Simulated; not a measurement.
Be2C:
```
Be2C
1.0
    0.00000     2.15499     2.15499
    2.15499     0.00000     2.15499
    2.15499     2.15499     0.00000
Be C
2 1
Cartesian
  3.23248   3.23248   3.23248
  1.07749   1.07749   1.07749
  0.00000   0.00000   0.00000
```

Tensor components refer to the Cartesian frame of this cell.

Question: Give the high-frequency dielectric tensor and the Born effective charge tensors of the independent atoms from DFPT, PBEsol in a plane-wave PAW code.

Answer: 
ε∞:
```
6.98  0.00  0.00
0.00  6.98  0.00
0.00  0.00  6.98
```
Z* of atom 1 (Be), rows: field, columns: displacement, in e:
```
1.53  0.00  0.00
0.00  1.53  0.00
0.00  0.00  1.53
```
Z* of atom 3 (C), rows: field, columns: displacement, in e:
```
-3.05   0.00   0.00
 0.00  -3.05   0.00
 0.00   0.00  -3.05
```

Space group Fm-3m (fluorite or antifluorite type). Symmetry was held in the PBEsol relaxation.

Potentials: the earlier of the program's two PAW sets. The files were generated under PBE; for other functionals the program regenerates the frozen cores, and for LDA and PBEsol the local potential too.
